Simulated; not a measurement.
C in space group P6_3/mmc (No. 194; C on 6h) at seven volumes, DFT-PBE with PAW potentials, shape and atoms relaxed at each. One row is withheld.

```json
[
 {"V (Å³/atom)": "6.600", "P (GPa)": "35.24", "gap on the k-mesh (eV)": "2.35"},
 {"V (Å³/atom)": "6.818", "P (GPa)": "21.83", "gap on the k-mesh (eV)": "2.32"},
 {"V (Å³/atom)": "7.036", "P (GPa)": "?", "gap on the k-mesh (eV)": "?"},
 {"V (Å³/atom)": "7.253", "P (GPa)": "0.00", "gap on the k-mesh (eV)": "2.28"},
 {"V (Å³/atom)": "7.471", "P (GPa)": "-8.85", "gap on the k-mesh (eV)": "2.26"},
 {"V (Å³/atom)": "7.688", "P (GPa)": "-16.55", "gap on the k-mesh (eV)": "2.24"},
 {"V (Å³/atom)": "7.906", "P (GPa)": "-23.25", "gap on the k-mesh (eV)": "2.22"}
]
```

Fit the shown pressures and predict the withheld one.

Third-order Birch–Murnaghan: P = (3/2)B₀(x^(7/2) − x^(5/2))[1 + (3/4)(B′ − 4)(x − 1)] with x = (V₀/V)^(2/3). Least squares on the six rows gives V₀ = 7.253 Å³/atom, B₀ = 315.4 GPa, B′ = 3.60. At V = 7.036, x = 1.0205 and P = 10.12 GPa. The run itself gave 10.16 GPa.

Do the same for the gap.

A parabola in y = ln(V/V₀) gives E_g = 2.28 + (-0.7)y + (0)y² eV; at y = -0.0304 that is 2.30 eV. The run gave 2.30 eV.

The start of the workflow was typed in or built on a structure type. Its sites differ from those of the usual phase in this space group: another stacking or structure type. Symmetry was held in the PBE relaxation; its stability against distortions is not shown here.

Potentials: the later of the program's two PAW sets.
